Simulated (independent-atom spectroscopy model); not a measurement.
Simulated for a thin specimen: atoms × partial cross section (first Born approximation, Dirac-Hartree-Slater continuum), single scattering, no white lines or giant resonances. Listed are K, p, d and f edges from 35 to 3200 eV; where a pair is split by more than 0.35 of the window only the lower edge is given, and overlap of windows is ignored. Conditions: 100 keV beam, collection semi-angle 10 mrad, window 100 eV.

Question: Every element of the compound shows at least one peak. Which elements are present, and in what ratio?

```csv
edge (eV),relative intensity
53,100.0
295,51.8
402,6.7
707,5.4
```

In this model the signal per atom, relative to the largest, is 1.00 for the peak at 53, 0.518 for the peak at 295, 0.0665 for the peak at 402.

Answer: KFeN. Assignments: 53 Fe M2,3, 295 K L2,3, 402 N K, 707 Fe L2,3. Intensity over signal per atom gives Fe 100.0/1.00 ≈ 100, K 51.8/0.518 ≈ 100, N 6.7/0.0665 ≈ 100, in the ratio 1 : 1 : 1.
